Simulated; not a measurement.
In PBEsol in a plane-wave PAW code, GaSb in the rock salt structure (Fm-3m) relaxes to a = 5.696 Å. Sb has 6 nearest neighbours from 2.85 Å (octahedral); Ga has 6 nearest neighbours from 2.85 Å (octahedral). Against the elements it lies at 0.027 eV/atom, with no fitted shifts.

Electronic character: metallic (no gap). Gap from PBEsol with spin–orbit coupling: none (metallic).

An equation-of-state fit gives a bulk modulus of 64.6 GPa. The relaxed-ion elastic constants in GPa are C11 = 134, C12 = 30.3, C44 = 7.5. The elastic constants imply a Debye temperature near 192 K. The highest mode at Γ lies at 15.0 meV.

The start of the workflow was typed in or built on a structure type; neither database checked (COD, Materials Project) lists it. It is not the phase usual at ambient conditions (space group No. 216). Symmetry was held in the PBEsol relaxation; of distortions, only those at the zone centre were tested. As this level gives no gap, shear constants depend on the k-mesh and smearing (Fermi–Dirac, 0.1 eV here). The references are the lowest solids computed at this level, not always the standard phases. Scalar-relativistic: spin–orbit coupling is off unless named, which matters more the heavier the elements.

Potentials: the earlier of the program's two PAW sets. The files were generated under PBE; for other functionals the program regenerates the frozen cores, and for LDA and PBEsol the local potential too.
